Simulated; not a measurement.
A relaxation computed with an electronic-structure code, from input to last step.

```yaml
crystal:
  lattice:
    - [2.9542263158, 0.0, 0.0]
    - [0.0, 2.9542263158, 0.0]
    - [0.0, 0.0, 6.0717562149]
  atoms:
    - { symbol: Ga, position: [0.5, 0.5, 0.2955597637] }
    - { symbol: Ga, position: [0.5, 0.5, 0.7044402363] }
    - { symbol: Ag, position: [0.0, 0.0, 0.0] }
basis:
  ecutwfc: 420
kpoints:
  mp_grid: { grid: [14, 14, 8] }
hamiltonian:
  xc: pbesol
scf:
  occupations: { method: gaussian, width: 0.1 }
output:
  forces: true
  stress: true
  eigenvalues: true
relax:
  adjacent_minimum: "off"
  f_tol: 0.01
  max_steps: 60
  cell: { stress_tol: 0.1 }
```

```bash
dft run input.yaml --threads 1 --pin off --max-ram 2560MiB --backend cpu --events-out ev --progress --plain --runs-dir out
```

The calculation used DFT PBEsol, scalar-relativistic, plane waves, PAW.

Of 5 frames 4 are shown, positions in Å and forces in eV/Å; the SCF threshold varies from step to step. Steps run on the plane waves of an earlier cell, with a Pulay correction in the pressure. The basis is chosen afresh for the last frame, the zero of the energies, and at times for earlier ones too; energy and pressure can step there, also at an unchanged geometry. Where two frames share a geometry here, they differ by under 2 meV/atom and 0.3 GPa.

```xyz
3
Lattice="2.9542 0.0000 0.0000 0.0000 2.9542 0.0000 0.0000 0.0000 6.0718" Properties=species:S:1:pos:R:3:forces:R:3 pbc="T T T" step=1 free_energy_over_end_meV_per_atom=0.44 pressure_GPa=0.17
Ga    1.4771    1.4771    1.7946    0.0000    0.0000    0.0259
Ga    1.4771    1.4771    4.2772    0.0000    0.0000   -0.0259
Ag    0.0000    0.0000    0.0000    0.0000    0.0000    0.0000
3
Lattice="2.9463 0.0000 0.0000 0.0000 2.9463 0.0000 0.0000 0.0000 6.1045" Properties=species:S:1:pos:R:3:forces:R:3 pbc="T T T" step=2 free_energy_over_end_meV_per_atom=0.07 pressure_GPa=0.02
Ga    1.4731    1.4731    1.8103    0.0000    0.0000   -0.0032
Ga    1.4731    1.4731    4.2941    0.0000    0.0000    0.0032
Ag    0.0000    0.0000    0.0000    0.0000    0.0000    0.0000
3
Lattice="2.9371 0.0000 0.0000 0.0000 2.9371 0.0000 0.0000 0.0000 6.1307" Properties=species:S:1:pos:R:3:forces:R:3 pbc="T T T" step=3 free_energy_over_end_meV_per_atom=0.01 pressure_GPa=0.09
Ga    1.4686    1.4686    1.8202    0.0000    0.0000    0.0203
Ga    1.4686    1.4686    4.3105    0.0000    0.0000   -0.0203
Ag    0.0000    0.0000    0.0000    0.0000    0.0000    0.0000
3
Lattice="2.9404 0.0000 0.0000 0.0000 2.9404 0.0000 0.0000 0.0000 6.1262" Properties=species:S:1:pos:R:3:forces:R:3 pbc="T T T" step=5 free_energy_over_end_meV_per_atom=0.00 pressure_GPa=-0.03
Ga    1.4702    1.4702    1.8195    0.0000    0.0000   -0.0034
Ga    1.4702    1.4702    4.3067    0.0000    0.0000    0.0034
Ag    0.0000    0.0000    0.0000    0.0000    0.0000    0.0000
```

Time: 57 s on 1 thread of Arm Neoverse V2, with other jobs on the host, peak memory 0.48 GiB.